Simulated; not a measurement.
BP:
Space group P6₃/mmc (No. 194); a = b = 3.1801 Å, c = 7.8722 Å, α = β = 90.00°, γ = 120.00°

| atom | site | symmetry | x | y | z |
|---|---|---|---|---|---|
| B | 2c | -6m2 | 0.3333 | 0.6667 | 0.2500 |
| P | 2d | -6m2 | 0.6667 | 0.3333 | 0.2500 |

Relaxed at zero pressure with LDA in a plane-wave PAW code.

### Question
The volume is raised by 3 % and shape and atoms relax at that volume. What pressure results, and how do the axes share the change?

### Answer
-0.3 GPa; a 0.1 %, b 0.1 %, c 2.9 %; the energy rises by less than 1 meV/atom.

### Question
The gap sampled on the k-mesh is 0.57 eV before. And after?

### Answer
0.66 eV.

### Question
Give the new structure.

### Answer

Space group P6₃/mmc (No. 194); a = b = 3.1819 Å, c = 8.0993 Å, α = β = 90.00°, γ = 120.00°

| atom | site | symmetry | x | y | z |
|---|---|---|---|---|---|
| B | 2c | -6m2 | 0.3333 | 0.6667 | 0.2500 |
| P | 2d | -6m2 | 0.6667 | 0.3333 | 0.2500 |

The phase is kept; no other phase was compared at this pressure.

Space group P6_3/mmc. The start of the workflow was typed in or built on a structure type; neither database checked (COD, Materials Project) lists it. It is not the phase usual at ambient conditions (space group No. 216). Symmetry was held in the LDA relaxation; phonons show weakly imaginary modes. A crystal of weakly bound layers computed without a dispersion correction: the cell and the soft elastic constants depend strongly on that.

Potentials: the later of the program's two PAW sets.
